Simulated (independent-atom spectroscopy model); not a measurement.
**CaCu₂Sn₂: ion backscattering**

Material: CaCu₂Sn₂, density 6.348 g/cm³ (from a DFT-relaxed cell). Simulated ion backscattering from a thin film (Rutherford cross sections with L'Ecuyer screening, mean atomic weights, no energy loss or resonances); ideal resolution, and atoms about as light as the ion give no peak.

Conditions: 2 MeV ⁴He ions, scattering angle 165°.

```
energy (keV)  assignment  relative intensity  kinematic factor  cross section (b/sr)
        1349          Ca                 7.9            0.6743                 0.525
        1561          Cu                33.6            0.7804                  1.11
        1752          Sn               100.0            0.8758                  3.31
```

Question: How do the shares of the listed intensity compare with the atomic fractions?

Answer: Sn: 70.7 % of the intensity, 40.0 % of the atoms; Cu: 23.8 % of the intensity, 40.0 % of the atoms; Ca: 5.6 % of the intensity, 20.0 % of the atoms. The Rutherford cross section grows roughly as Z².
